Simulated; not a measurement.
# Which starts lead to the lowest HoAg2 cell?

Method: DFT PBE, scalar-relativistic, plane waves, PAW, and for the lanthanide a 4f-in-core norm-conserving potential. The screen uses 690 eV, coarse Γ-centred meshes (up to 0.6 Å⁻¹ on the start cell), Gaussian smearing of 0.2 eV, tolerances of 0.08 eV/Å and 0.8 GPa and 16 steps at most, with the symmetry of each start kept. No spin polarisation. Energies are free energies per atom, good to about 0.1 eV/atom between metallic cells, end volumes are rough, and groups of ends are read at 0.1 Å.

The candidates are structure types from databases with the species swapped and random cells on Wyckoff sites, with guessed sizes.

```tsv
#	made from	sites	V start (Å³/atom)
1	random sites (F-43m)	Ho 4c; Ag 4a, 4d	26.1
2	YbIn2 cell (P6_3/mmc)	Ho 2b; Ag 4f	23.6
3	SmGa2 cell (P6/mmm)	Ho 1a; Ag 2d	21.9
4	HoCo2 cell (Fd-3m)	Ho 8b; Ag 16c	21.6
5	random sites (I4/mmm)	Ho 2b; Ag 4c	25.6
6	random sites (P6/mmm)	Ho 1a; Ag 2e	25.1
7	random sites (P4/mmm)	Ho 1b; Ag 2g	24.2
8	DyTe2 cell (P4/nmm)	Ho 2c; Ag 2c, 2a	20.1
9	HgI2 cell (P4_2/nmc)	Ho 2b; Ag 4d	23.7
10	HfO2 cell (Fm-3m)	Ho 4a; Ag 8c	19.3
11	HfSe2 cell (P-3m1)	Ho 1a; Ag 2d	22.6
12	random sites (P4mm)	Ho 1b; Ag 2c	24.0
13	Hg2Rh cell (P4/mmm)	Ho 1a; Ag 2e	20.1
14	ZrZn2 cell (Fd-3m)	Ho 8a; Ag 16d	23.9
15	random sites (Cmmm)	Ho 2c; Ag 4j	25.8
16	random sites (P6_3/mmc)	Ho 2d; Ag 2a, 2c	24.1
17	random sites (P6/mmm)	Ho 1b; Ag 2d	25.7
18	random sites (P6mm)	Ho 1a; Ag 2b	21.5
19	random sites (P6/mmm)	Ho 2e; Ag 3g, 1b	25.2
20	random sites (P4/mmm)	Ho 1c; Ag 2e	25.9
21	random sites (R-3m)	Ho 3b; Ag 6c	24.6
22	Sn2Ru cell (I4/mcm)	Ho 4a; Ag 8h	18.5
23	random sites (P4/nmm)	Ho 2c; Ag 4e	24.0
```

Problem. What does the screen give?

Solution. The lowest end has space group P6/mmm (No. 191) and 22.0 Å³/atom; candidates 2, 3 and 18 all fall into it. The lowest start before relaxing, candidate 2, is one of them. 2 other ends lie within 0.1 eV/atom of it, so the top isn't resolved yet.

| # | E start (eV/atom) | E end (eV/atom) | end group | V end (Å³/atom) | finished | same end as |
| --- | --- | --- | --- | --- | --- | --- |
| 2 | 0.04 | 0.00 | P6/mmm | 22.0 | yes | - |
| 3 | 0.35 | 0.01 | P6/mmm | 21.9 | yes | 2 |
| 18 | 2.75 | 0.01 | P6/mmm | 21.9 | yes | 2 |
| 8 | 0.38 | 0.04 | P4/nmm | 22.6 | yes | - |
| 16 | 0.13 | 0.06 | P6_3/mmc | 21.7 | yes | - |
| 4 | 0.12 | 0.12 | Fd-3m | 21.6 | yes | - |
| 14 | 0.17 | 0.12 | Fd-3m | 21.7 | yes | 4 |
| 21 | 0.83 | 0.12 | R-3m | 22.8 | yes | - |
| 1 | 0.22 | 0.21 | F-43m | 24.8 | yes | - |
| 22 | 0.90 | 0.23 | I4/mcm | 23.5 | yes | - |
| 11 | 1.36 | 0.31 | P-3m1 | 23.7 | yes | - |
| 9 | 1.99 | 0.32 | I4/mmm | 24.2 | yes | - |
| 23 | 2.18 | 0.38 | P4/mmm | 24.6 | yes | - |
| 12 | 1.34 | 0.41 | P4/mmm | 26.0 | yes | 23 |
| 13 | 1.05 | 0.41 | P4/mmm | 25.7 | yes | 23 |
| 20 | 0.53 | 0.41 | P4/mmm | 25.9 | yes | - |
| 10 | 0.97 | 0.43 | Fm-3m | 26.4 | yes | - |
| 15 | 3.24 | 0.46 | P6/mmm | 23.0 | yes | - |
| 17 | 0.81 | 0.48 | P6/mmm | 23.0 | yes | 15 |
| 5 | 0.71 | 0.60 | I4/mmm | 27.4 | yes | - |
| 6 | 1.27 | 0.65 | P6/mmm | 23.3 | yes | - |
| 7 | 1.16 | 0.83 | P4/mmm | 25.0 | yes | - |
| 19 | 1.90 | 1.10 | P6/mmm | 37.2 | yes | - |

Energies count from the lowest end; groups are read at 0.1 Å. Ends are matched loosely, so a merged end can be a slightly distorted copy, and ends listed apart can be strained forms of one structure.

The runs shown took about 22 CPU minutes on Arm Neoverse V2, a shared host. Some candidate types were left out of the draw beforehand, so a known form may be missing.

The lanthanide is trivalent by construction, without f bands, f moments or other valences.
